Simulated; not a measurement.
PtW:
```yaml
crystal:
  lattice:
    - [1.34336, -5.24429, 0.00000]
    - [1.34336, 5.24429, 0.00000]
    - [0.00000, 0.00000, 4.32136]
  atoms:
    - { symbol: W, position: [0.66978, 0.33022, 0.25000] }
    - { symbol: Pt, position: [0.92787, 0.07213, 0.25000] }
    - { symbol: W, position: [0.33022, 0.66978, 0.75000] }
    - { symbol: Pt, position: [0.07213, 0.92787, 0.75000] }
```

Relaxed with PBEsol. Special points in fractions of this cell's reciprocal vectors: Γ (0.000, 0.000, 0.000); Y (-0.500, 0.500, 0.000); C0 (-0.266, 0.734, 0.000); Σ0 (0.266, 0.266, 0.000); Z (0.000, 0.000, 0.500); A0 (0.266, 0.266, 0.500); E0 (-0.266, 0.734, 0.500); T (-0.500, 0.500, 0.500); S (0.000, 0.500, 0.000); R (0.000, 0.500, 0.500).

List the band energies nearest the Fermi level at these points for PBEsol (plane waves, PAW).

In eV from the Fermi level; about four levels below and three above (degenerate sets whole), none deeper than 8.9 eV; points with the same levels are listed once.

```csv
k,below,above
Γ,-2.14 -1.94 -1.57 -1.32,0.49 2.08 2.33
Y,-1.94 -1.80 -1.77 -1.66,1.01 2.54 2.58
C0,-2.58 -2.53 -2.31 -1.29,0.20 0.58 1.27
Z,-1.80 -1.80 -0.31 -0.31,0.18 0.18 1.84 1.84
A0,-0.80 -0.80 -0.62 -0.62,1.63 1.63 2.42 2.42
T,-1.97 -1.97 -1.78 -1.78,0.99 0.99 2.41 2.41
S,-2.99 -2.56 -1.78 -1.54,0.28 0.73 0.75
R,-0.94 -0.94 -0.44 -0.44,0.94 0.94 2.56 2.56
```

Space group Cmcm. The start of the workflow was typed in or built on a structure type; neither database checked (COD, Materials Project) lists it. Whether it is the stable phase at ambient conditions was not checked. The PBEsol relaxation kept the symmetry of its start; whether a distortion lowers the energy is not shown. The run is not spin-polarised. Scalar-relativistic: spin–orbit coupling is off unless named, which matters more the heavier the elements.

Potentials: the earlier of the program's two PAW sets. The files were generated under PBE; for other functionals the program regenerates the frozen cores, and for LDA and PBEsol the local potential too.
